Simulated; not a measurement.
**Data sheet: BAsO4 (DFT)**

BAsO4:
```
CELL_PARAMETERS angstrom
     -2.28770     2.28770     3.43268
      2.28770    -2.28770     3.43268
      2.28770     2.28770    -3.43268
ATOMIC_POSITIONS crystal
  As 0.00000 0.00000 0.00000
  B  0.75000 0.25000 0.50000
  O  0.40920 0.28713 0.43030
  O  0.71287 0.14317 0.12207
  O  0.85683 0.97891 0.56970
  O  0.02109 0.59080 0.87793
```

Space group I-4 (No. 82); conventional cell a = b = 4.575 Å, c = 6.865 Å, α = β = γ = 90.00°.

Method: the unnamed program at the PBE level (PAW). The cell and atoms are relaxed at this level. Other levels are named where they apply.

Cell and energy:

| Item | Value |
|---|---|
| Volume per atom | 11.98 Å³ |
| Density | 3.46 g/cm³ |
| Formation energy from the elements (no fitted shifts) | -159 kJ/mol of atoms |

Electronic structure:

| Property | Result |
|---|---|
| Band gap | 4.45 eV (indirect) |
| Valence-band maximum | at M |
| Conduction-band minimum | at Γ |
| Smallest direct gap on the standard path | 4.91 eV |
| Electron effective mass | 0.63, 0.73, 0.73 mₑ (principal values) |

Mechanics:

| Item | Value |
|---|---|
| Bulk modulus (Birch–Murnaghan fit) | 51.8 GPa |
| Pressure derivative B′ | 2.7 |

The workflow started from an entry of the Crystallography Open Database (COD), which files this formula under 2 space groups. Whether it is the stable phase at ambient conditions was not checked. The PBE relaxation kept the symmetry of its start; whether a distortion lowers the energy is not shown. The references are the lowest solids computed at this level, not always the standard phases (solids in place of the gases). Spin–orbit coupling is left out wherever it is not named.

Potentials: the later of the program's two PAW sets.
